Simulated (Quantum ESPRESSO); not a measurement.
MgPb2WO6 (Fm-3m) under strain

```yaml
crystal:
  lattice:
    - [0.00000, 4.04257, 4.04257]
    - [4.04257, 0.00000, 4.04257]
    - [4.04257, 4.04257, 0.00000]
  atoms:
    - { symbol: Mg, position: [0.50000, 0.50000, 0.50000] }
    - { symbol: Pb, position: [0.75000, 0.75000, 0.75000] }
    - { symbol: Pb, position: [0.25000, 0.25000, 0.25000] }
    - { symbol: W, position: [0.00000, 0.00000, 0.00000] }
    - { symbol: O, position: [0.75831, 0.24169, 0.75831] }
    - { symbol: O, position: [0.24169, 0.75831, 0.24169] }
    - { symbol: O, position: [0.75831, 0.24169, 0.24169] }
    - { symbol: O, position: [0.24169, 0.75831, 0.75831] }
    - { symbol: O, position: [0.75831, 0.75831, 0.24169] }
    - { symbol: O, position: [0.24169, 0.24169, 0.75831] }
```
Geometry: a computed entry of the Materials Project; it was not checked against measured cells. It is MgPb2WO6 in Fm-3m; whether this form has been observed was not checked. Stability against distortions was not tested. Forces on the atoms reach 0.55 eV/Å at this level. The run has no spin polarisation.

Isotropic strain: all lattice vectors are scaled together, so the volume changes by about three times as much; fractional positions kept.

Method: field gradients by the PAW reconstruction of the field gradient on a scalar-relativistic PBE ground state (a modified build of Quantum ESPRESSO, JTH datasets), 22.5 Ha, k-mesh 5×5×5 through Γ. Values are those of the named site's first atom. Cores are frozen. Against all-electron runs on small test molecules, this scheme's |Vzz| missed by −2 to +6 % on O. Mg, Pb, W had no test against all-electron runs. Spin–orbit coupling is left out, a limit on Pb, W.

Unchanged cell: Vzz O (a.u.) = -0.044.

How do these values move along the path (lattice scale factor: 0.98, 1.02)?


```tsv
lattice scale factor	Vzz O (a.u.)
0.98	-0.115
1	-0.044
1.02	0.025
```
